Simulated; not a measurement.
Data:

Ti:
```xyz
2
Lattice="0.0000 2.9323 2.9323 2.9323 0.0000 2.9323 2.9323 2.9323 0.0000" Properties=species:S:1:pos:R:3 pbc="T T T"
Ti     0.0000     0.0000     0.0000
Ti     1.4661     1.4661     1.4661
```
The run is spin-polarised.

This is the PBEsol-relaxed structure.

### Question
All from PBEsol (plane waves, PAW), unless another level is named. Predict the magnetic order.

### Answer
ferromagnetic.

Space group Fd-3m (diamond). The start of the workflow was typed in or built on a structure type; neither database checked (COD, Materials Project) lists it. It is not the phase usual at ambient conditions (space group No. 194). Symmetry was held in the PBEsol relaxation. At this level the phase is mechanically unstable. The final state is ferromagnetic, chosen from 4 collinear starts compared on coarse meshes (ties went to the first, and starts can fall back to one state), not a proven ground state.

Potentials: the earlier of the program's two PAW sets. The files were generated under PBE; for other functionals the program regenerates the frozen cores, and for LDA and PBEsol the local potential too.
